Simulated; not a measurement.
LaNiO$_{3}$ (space group R-3c)

```
LaNiO3
1.0
    2.70469     1.56155     4.31438
   -2.70469     1.56155     4.31438
    0.00000    -3.12311     4.31438
La Ni O
2 2 6
Direct
  0.25000   0.25000   0.25000
  0.75000   0.75000   0.75000
  0.00000   0.00000   0.00000
  0.50000   0.50000   0.50000
  0.79867   0.25000   0.70133
  0.20133   0.75000   0.29867
  0.70133   0.79867   0.25000
  0.29867   0.20133   0.75000
  0.25000   0.70133   0.79867
  0.75000   0.29867   0.20133
```

The slice is a (-1 0 1 2) plane (indices of the conventional cell) through the point (0.701, 0.799, 0.250) (fractional), spanned by u = [100] and v = [0 1 -1] in vectors of this cell: u (5.33 Å) and v (5.41 Å, at 90° to u). It covers one period; positions are fractions (u, v).

Computed with PBEsol (plane waves to 420 eV, PAW, scalar-relativistic). k mesh 11×11×11. Inside the PAW spheres the values are not all-electron values, and peaks at nuclei hang on which shells count as valence. LaNiO3 is run without spin polarisation and with no Hubbard U. LaNiO3 was relaxed with its symmetry unable to fall.

Question: Predict the map of the valence electron density on the slice.

Answer: 
```
|#*+-..:-+###+-:.:-+*|
|++=:. .-+*#*+-:::-=+|
|--:.  .:=+++=-=++=--|
|:..    .:----=*%%*=:|
|..      ...::+%@@%+:|
|:...      ..:+%@@%+:|
|--::.    ..::=*%%*=-|
|===-:.  .::---=++=--|
|+*+=:. .:-===--:::-=|
|***=-...:=+*+=-:.:-=|
|+*+=-:.:-=***=-...:=|
|===--:::-=+*+=:. .:-|
|:---=++=--===-:.  .:|
|.::=*%%*=---::.     |
|..:+%@@%+::...      |
|:::+%@@%+:..      ..|
|---=*%%*=::..    .:-|
|++=-=++=----:.  .:=+|
|#*+-:::-=+++=:. .-+*|
|##+-:.:-+*#*+-..:-+#|
```
Scale: ten equal steps from -1.12 (start of ' ') to 1.51 (end of '@'), in the order ' .:-=+*#%@'. Values: log₁₀ of the valence density in e/Å³. The map has 20 points along u (one character each, u = 0 at the left) and 20 along v (v = 0 in the bottom row). The scale is logarithmic, as a density can span decades between atoms and voids.
